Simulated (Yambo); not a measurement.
Yambo run on LiOH (space group Aem2, No. 39, within 0.06 Å of P4/nmm). The wavefunctions are norm-conserving PBEsol (Quantum ESPRESSO, 84 Ry, scalar-relativistic) ones on a 4×4×4 mesh (10 occupied bands); a = 4.0881 Å, b = 3.5048 Å, c = 3.5048 Å, α = 90.01°, β = 90.00°, γ = 90.00°.

Yambo input:

```
rim_cut
gw0
dyson
el_el_corr
HF_and_locXC
mpa
em1d
RandQpts= 1000000
RandGvec= 1 Ry
EXXRLvcs= 84 Ry
VXCRLvcs= 336 Ry
Chimod= "HARTREE"
% BndsRnXm
 3 | 96 |
%
NGsBlkXm= 8 Ry
% LongDrXm
 1.0 | 1.0 | 1.0 |
%
EnSampXm= "2l"
EnGridXm= "lP"
% EnRngeXm
 0.0 | 40.0 | eV
%
% ImRngeXm
 2.72114 | 27.21138 | eV
%
% DmRngeXm
 0.02721 | 2.72114 | eV
%
ETStpsXm= 8
IntSolXm= "PT"
% GbndRnge
 1 | 96 |
%
GTermKind= "none"
DysSolver= "n"
ExtendOut
% QPkrange
 1 | 1 | 10 | 11 |
%
```

k points by index: 1 = Γ.

The o-*.qp file then holds:

```
#    K-point    Band    Eo [eV]    E [eV]    E-Eo [eV]    Vxc [eV]    Vnlxc [eV]    Sc|Eo [eV]    Sc|E [eV]    dSc/dw|Eo [eV]    Re(Z)    Im(Z)
#
    1    10    0.000000    -1.687049    -1.687049    -19.38066    -25.48264    3.961801    4.414935    -7.258092    0.789243    -0.012274
    1    11    4.238492    5.515721    1.277230    -9.745530    -5.412669    -2.842167    -3.055631    -4.547621    0.856796    -0.003237
```
(The two width columns are left out.) Convergence of these settings isn't established.

Geometry relaxed with PBE+D3(BJ).

The structure is a Materials Project entry; no match was found in the copy of COD used, and its stability was not checked.
